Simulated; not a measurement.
CdO:
```yaml
crystal:
  lattice:
    - [0.00000, 2.35292, 2.35292]
    - [2.35292, 0.00000, 2.35292]
    - [2.35292, 2.35292, 0.00000]
  atoms:
    - { symbol: O, position: [0.00000, 0.00000, 0.00000] }
    - { symbol: Cd, position: [0.50000, 0.50000, 0.50000] }
```

The unnamed program at the r²SCAN level (PAW) gives a gap of 0.09 eV without spin–orbit coupling, maximum at L, minimum at Γ.

Task: What happens when spin–orbit coupling is switched on?

Result: The gap falls by 0.01 eV, to 0.08 eV; maximum at L, minimum at Γ.

Task: Give the electron effective mass with spin–orbit coupling.

Result: 0.14 mₑ (isotropic).

Task: Give the hole effective mass with spin–orbit coupling.

Result: 0.59, 0.59, 1.6 mₑ (principal values).

Task: Give the Z2 indices of the occupied bands with spin–orbit coupling.

Result: 0;(000).

Space group Fm-3m (rock salt). Symmetry was held in the r²SCAN relaxation; phonons on a q-mesh show no instability. The volume moved by 20 % from the start of the relaxation.

Potentials: the later of the program's two PAW sets.
